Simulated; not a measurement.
BaO (rock salt, Fm-3m), a = b = c = 5.5440 Å, α = β = γ = 90.00°; the cell used has 2 atoms.

Relaxed with r²SCAN. Independent-particle spectrum: no excitons, no local fields, no scissors shift; 0.1 eV broadening; ε₁ of the summed bands alone.

Task: Tabulate the dielectric function from plane-wave PAW r²SCAN.

Result: 

| E (eV) | ε₁ xx | ε₂ xx |
|---|---|---|
| 0.0 | 3.89 | 0.00 |
| 0.5 | 3.90 | 0.00 |
| 1.0 | 3.95 | 0.00 |
| 1.5 | 4.04 | 0.00 |
| 2.0 | 4.19 | 0.00 |
| 2.5 | 4.55 | 0.01 |
| 3.0 | 4.61 | 0.65 |
| 3.5 | 4.49 | 0.77 |
| 4.0 | 4.53 | 0.82 |
| 4.5 | 4.77 | 0.88 |
| 5.0 | 5.06 | 1.40 |
| 5.5 | 5.12 | 1.72 |
| 6.0 | 5.19 | 2.29 |
| 6.5 | 5.47 | 2.93 |
| 7.0 | 4.37 | 4.78 |
| 7.5 | 3.88 | 3.77 |
| 8.0 | 3.62 | 4.55 |
| 8.5 | 0.59 | 5.31 |
| 9.0 | 0.79 | 4.31 |
| 9.5 | -0.38 | 3.39 |
| 10.0 | -0.17 | 2.15 |
| 10.5 | 0.47 | 1.89 |
| 11.0 | 0.65 | 2.40 |
| 11.5 | -0.03 | 1.49 |
| 12.0 | 0.24 | 0.93 |

Task: From ε at 2.6 eV (xx: 4.73 + 0.13i), find n, k, the normal reflectivity and the absorption coefficient.

Result: n = 2.18, k = 0.030, R = 14 %, α = 2kE/ħc = 7900 cm⁻¹.

With all bands, ε∞ without local fields is 3.98. DFPT, with local fields, gives 3.88.

The cell was relaxed with r²SCAN under the symmetry of its start; phonons on a q-mesh show no instability. Spin–orbit coupling is left out wherever it is not named.

Potentials: the later of the program's two PAW sets.
